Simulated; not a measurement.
The relaxed structure here is a generated cell of Bi2Se3: the first start was made by a random draw of sites in a space group, and the end was not matched to a known phase here, so it may be hypothetical. Known forms of Bi2Se3 include space group No. 166.

One stationary structure of Bi₂Se₃. Space group P4/mmm (No. 123). Calculation: r2SCAN (plane waves to 500 eV, PAW, scalar-relativistic).

```cif
data_Bi2Se3
_chemical_formula_sum 'Bi2 Se3'
_space_group_name_H-M_alt 'P 1'
_space_group_IT_number 1
_cell_length_a 5.79962
_cell_length_b 5.79962
_cell_length_c 5.32867
_cell_angle_alpha 90.000
_cell_angle_beta 90.000
_cell_angle_gamma 90.000
loop_
_space_group_symop_operation_xyz
  'x, y, z'
loop_
_atom_site_label
_atom_site_type_symbol
_atom_site_fract_x
_atom_site_fract_y
_atom_site_fract_z
_atom_site_occupancy
Bi1 Bi 0.00000 0.50000 0.00000 1
Bi2 Bi 0.50000 0.00000 0.00000 1
Se1 Se 0.50000 0.50000 0.00000 1
Se2 Se 0.00000 0.00000 0.00000 1
Se3 Se 0.00000 0.00000 0.50000 1
```

For Bi2Se3, the volume per atom is 35.85 Å³, the band gap comes out as no gap (metallic) and the density of states at the Fermi level comes out as about 0.52 states/eV/atom (0.05 eV Fermi–Dirac broadening, 8×8×9 k-mesh). The magnetic moment is net 0.25 μB/atom, ferromagnetic and the shortest distances comes out as Se–Se 2.66 Å; Bi–Se 2.90 Å. The k-mesh is 8×8×9.

Spin state reached: ferromagnetic (net 0.25 μB/atom); other spin orders were not run from this start.

The run could not lose the symmetry of its start, so the end can be a saddle point.

All atoms sit on sites fixed by symmetry, so only the cell could relax.
